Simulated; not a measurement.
GaN in the 4H polytype (P6_3mc, not wurtzite), relaxed and computed with several functionals (plane waves, PAW).

```json
[
 {"functional": "HSE06", "V (Å³/atom)": "11.37", "B₀ by P(V) fit (GPa)": "198"},
 {"functional": "r²SCAN", "V (Å³/atom)": "11.37", "B₀ by P(V) fit (GPa)": "196"},
 {"functional": "LDA", "V (Å³/atom)": "11.05", "B₀ by P(V) fit (GPa)": "202"},
 {"functional": "PBE", "V (Å³/atom)": "11.76", "B₀ by P(V) fit (GPa)": "?"}
]
```

Problem. Fit a straight line to ln B₀ against ln V and predict the withheld value.

Solution. Least squares on the 3 shown rows: ln B₀ = -0.88 × ln V + (7.422), with a scatter of 0.4 %. For PBE this gives 191. The run itself gave 172, a miss of 11.0 % of that. The shown rows hold only two distinct volumes, and PBE's lies outside their range, so the small scatter says little about how far the line can be trusted there. Volume alone doesn't fix B₀ across functionals.

Built on a structure type that need not be the filed one of that space group: GaN, P6_3mc (Ga on 2a, Ga on 2b, N on 2a, N on 2b). Not the usual ambient phase: GaN, P6_3mc (Ga on 2a, Ga on 2b, N on 2a, N on 2b). All cells were relaxed under the symmetry of their starts (and spin orders); stability against distortions was not tested throughout. Scalar-relativistic: spin–orbit coupling is off unless named, which matters more the heavier the elements.

Potentials: the later of the program's two PAW sets.

The program is a plane-wave DFT code.
